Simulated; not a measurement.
Input:

MgO (CsCl type, Pm-3m), a = b = c = 2.6335 Å, α = β = γ = 90.00°.

This is the PBEsol-relaxed structure.

Task: All from the unnamed program at the PBEsol level (PAW), unless another level is named. Predict the band gap.

Result: 2.47 eV (indirect).

Task: Give the hole effective mass.

Result: 0.48, 3.7, 3.7 mₑ (principal values).

Task: Predict the electron effective mass.

Result: 0.27 mₑ (isotropic).

Task: What about the conduction-band minimum?

Result: at Γ.

This is a known high-pressure phase of the composition, computed here at zero pressure and temperature. Symmetry was held in the PBEsol relaxation. At this level the phase is dynamically unstable (imaginary phonons).

Potentials: the earlier of the program's two PAW sets. The files were generated under PBE; for other functionals the program regenerates the frozen cores, and for LDA and PBEsol the local potential too.
